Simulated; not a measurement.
# Sn as a free-standing sheet: computed properties

Sn:
```xyz
1
Lattice="3.1164 0.0000 0.0000 -1.5582 2.6989 0.0000 0.0000 0.0000 26.0000" Properties=species:S:1:pos:R:3 pbc="T T F"
Sn     0.0000     0.0000    13.0000
```
The layer is periodic in x and y and isolated along z.

Method: r²SCAN+D4 (plane waves, PAW). Lattice and atoms are relaxed at this level; other levels are named.

### Structure

```json
{
  "In-plane lattice": "a = 3.116 Å",
  "distance_between_the_outermost_nuclei": "0.00 Å"
}
```

### Electronic structure

```json
{
 "electronic_character": "metallic",
 "work_function": "4.40 eV",
 "Gap with spin–orbit coupling": "none"
}
```

Space group P6/mmm (flat triangular-type). The layer was typed in or built on a layer type; whether it exists free-standing was not checked. It is flat by the symmetry kept. The cell was relaxed with r²SCAN+D4 under the symmetry of its start; whether a distortion lowers the energy is not shown. The pairwise dispersion correction was not fitted to metals. Spin–orbit coupling is left out wherever it is not named.

Potentials: the later of the program's two PAW sets.
